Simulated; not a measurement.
A generator proposed this cell of ZnF2.

```
Zn F
1.0
     4.56984    0.00000    0.00000
    -2.28492    3.95760    0.00000
     0.00000    0.00000    4.21134
Zn F
3 6
Cartesian
  0.0000 2.6384 0.0000
  2.2849 1.3192 0.0000
  0.0000 0.0000 2.1057
  1.5236 0.0000 1.0528
  -0.7618 1.3195 1.0528
  1.5231 2.6381 1.0528
  -1.5231 2.6381 3.1585
  3.0463 0.0000 3.1585
  0.7618 1.3195 3.1585
```

The calculation used an electronic-structure code, DFT PBE, scalar-relativistic, plane waves, PAW. Settings: cutoff 420 eV, Γ-centred mesh 6×6×4 on the computed 9-atom cell, Gaussian smearing of 0.10 eV; no spin polarisation.

The zero of energy is the elements' standard structures at the same level (F₂ as a molecule); no fitted shifts are applied.

Question: What does a single point on this coarse mesh give?

Answer: The pressure is 78.4 GPa (the mean over three directions, positive in compression), the largest force is 1.14 eV/Å, and the energy is −1.64 eV/atom against the elements. The shortest distance is 1.85 Å.

Question: Is it a good guess?

Answer: A rough one: relaxing gains about 0.62 eV/atom in 14 ionic steps and ends at −2.261 eV/atom on the finer mesh. The symmetry stays P-31m (No. 162). The volume per atom grows by 41.1 %, from 8.5 to 11.9 Å³. The shortest distance goes from 1.85 Å (Zn–F) to 2.06 Å (Zn–F). Conventional cell: a = 5.228 Å, c = 4.540 Å. Zn on a site of symmetry 32 is surrounded by 6 F at 2.06 Å; around Zn on a site of symmetry -3m lie 6 F at 2.09 Å; around F lie 3 Zn at 2.06–2.09 Å.

The last run used a 6×6×6 mesh for its 9-atom cell and Gaussian smearing of 0.02 eV. The relaxation can't lower the symmetry of the start, and the grade says only how near the guess is to its own end. A structure relaxed within its symmetry needn't be a true minimum.

Wall times with 9 atoms in the input, where recorded: PBE single point, 4.8 s; PBE cell relaxation (2 runs), 34 to 64 s each. They ran on one thread of Arm Neoverse V2. Launch command: `dft run input.yaml --threads 1 --pin off --max-ram 2560MiB --backend cpu --events-out ev --progress --plain --runs-dir out`. This isn't a like-for-like benchmark. The hosts were shared, so the times are rough. The program was a development build.
